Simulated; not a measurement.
A starting guess for ZrC:

```xyz
2
Lattice="0.0000 2.3650 2.3650 2.3650 0.0000 2.3650 2.3650 2.3650 0.0000" Properties=species:S:1:pos:R:3 pbc="T T T"
C      0.0000     0.0000     0.0000
Zr     2.3650     2.3650     2.3650
```

Task: What pressure does plane-wave PAW PBE find here?

Result: -2.9 GPa.

Task: Cell and atoms are relaxed under the start's symmetry. What changes?

Result: The volume shrinks by 1.3 % and the energy changes by -2 meV/atom; space group Fm-3m. Structure at the end of this first relaxation, on a coarse k-mesh:
```xyz
2
Lattice="0.0000 2.3544 2.3544 2.3544 0.0000 2.3544 2.3544 2.3544 0.0000" Properties=species:S:1:pos:R:3 pbc="T T T"
C      0.0000     0.0000     0.0000
Zr     2.3544     2.3544     2.3544
```

The PBE relaxation kept the symmetry of its start. The run is not spin-polarised.

Potentials: the later of the program's two PAW sets.
